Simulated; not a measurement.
Ge (diamond, Fd-3m) under volume change, r²SCAN (plane waves, PAW), scaled uniformly.

```csv
V (Å³/atom),E − E(relaxed) (meV/atom),P (GPa),gap on the k-mesh (eV)
20.772,49.6,8.45,0.67
21.457,20.7,5.14,0.65
22.141,4.9,2.35,0.54
22.826,0.0,0.00,0.36
23.511,4.3,-1.97,0.08
24.196,16.0,-3.51,0.00
24.880,34.1,-4.91,0.00
```

What does a third-order Birch–Murnaghan fit give for V₀, B₀ and B′?

V₀ = 22.83 Å³/atom, B₀ = 70.7 GPa, B′ = 5.0.

The r²SCAN relaxation kept the symmetry of its start; phonons on a q-mesh show no instability. Scalar-relativistic: spin–orbit coupling is off unless named, which matters more the heavier the elements.

Potentials: the later of the program's two PAW sets.
